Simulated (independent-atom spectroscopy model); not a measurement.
Computed with TPP-2M (inelastic) and free-atom Dirac partial waves (elastic, transport); the effective attenuation length for overlayers is L = λ(1 − 0.738 ω) with albedo ω = λ/(λ + λ_tr). The TPP-2M gap parameter is mostly set to 0, which shortens the paths of insulators. Densities come from database cells, mostly DFT-relaxed, and some compounds are hypothetical. Electron energy 200 eV.

Question: Which material comes closest to a target of 0.26 for elastic mean free path (nm)?
A. Nb₂GaC (7.606 g/cm³)
B. Cs₂PdBr₆ (4.546 g/cm³)
C. K₂FeAgF₆ (3.55 g/cm³)
D. SrNb₂Bi₂O₉ (6.799 g/cm³)
E. Rh (12.41 g/cm³)

Answer: E. The values are Rh 0.263; Nb₂GaC 0.322; SrNb₂Bi₂O₉ 0.401; K₂FeAgF₆ 0.604; Cs₂PdBr₆ 0.719.
